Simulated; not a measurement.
Formation energies at 0 K from PBEsol in a plane-wave PAW code, against the elements in the same set-up, with no fitted corrections:

| phase | ΔH_f (eV/atom) |
|---|---|
| Co4N, Pm-3m (Co on 3d, Co on 1b, N on 1a) | 0.031 |
| Co2N, Pnnm (Co on 4g, N on 2a) | -0.059 |

Is CoN, zinc blende stable against these phases and the elements? Estimate its formation energy too.

Its ΔH_f is -0.020 eV/atom. The lowest competing mixture is 0.75 Co2N + 0.25 N (fractions of atoms) at -0.044 eV/atom, so it lies 24 meV/atom above it and would decompose. The full set behind this holds at least three quarters of the ordered compounds of these elements in the selection from the Crystallography Open Database that was checked; others could change the result.

Spin orders computed, not proven ground states: Co4N, Pm-3m (Co on 3d, Co on 1b, N on 1a) ferromagnetic. Standing as an ambient phase not checked: CoN, zinc blende; Co4N, Pm-3m (Co on 3d, Co on 1b, N on 1a); Co2N, Pnnm (Co on 4g, N on 2a). Began spin-polarised and lost the moments: Co2N, Pnnm (Co on 4g, N on 2a). All cells were relaxed under the symmetry of their starts (and spin orders); stability against distortions was not tested throughout. Rows with no word on spin ran without spin polarisation.

Potentials: the later of the program's two PAW sets.

Formation energies count from the lowest solids of the elements computed at the same level, not from gases.
